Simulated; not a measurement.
P$_{2}$Ru:
```
CELL_PARAMETERS angstrom
      5.10260     0.00000     0.00000
      0.00000     5.86861     0.00000
      0.00000     0.00000     2.86202
ATOMIC_POSITIONS crystal
  P  0.33752 0.87183 0.50000
  P  0.66248 0.12817 0.50000
  P  0.83752 0.62817 0.00000
  P  0.16248 0.37183 0.00000
  Ru 0.50000 0.50000 0.50000
  Ru 0.00000 0.00000 0.00000
```

Cartesian axes are those of the cell as given.

Task: Give the high-frequency dielectric tensor and the Born effective charge tensors of the independent atoms from DFPT, PBEsol (plane waves, PAW).

Result: 
ε∞:
```
20.2  0.00  0.00
0.00  21.7  0.00
0.00  0.00  16.2
```
Z* of atom 1 (P), rows: field, columns: displacement, in e:
```
 3.12  -0.31   0.00
-0.21   2.69   0.00
 0.00   0.00   3.39
```
Z* of atom 5 (Ru), rows: field, columns: displacement, in e:
```
-6.25  -0.03   0.00
-1.30  -5.39   0.00
 0.00   0.00  -6.78
```

Static charges for comparison (Bader): P1 -0.04, Ru5 +0.07 e. Born charges measure polarisation by displacement and can exceed these by far.

Space group Pnnm. The first step of the workflow began from a Materials Project structure, measured or hypothetical; the Crystallography Open Database files this formula in space group No. 58, but the cells were not matched. Whether it is the stable phase at ambient conditions was not checked. Symmetry was held in the PBEsol relaxation; its stability against distortions is not shown here. No spin polarisation was allowed. Spin–orbit coupling is left out wherever it is not named.

Potentials: the later of the program's two PAW sets.
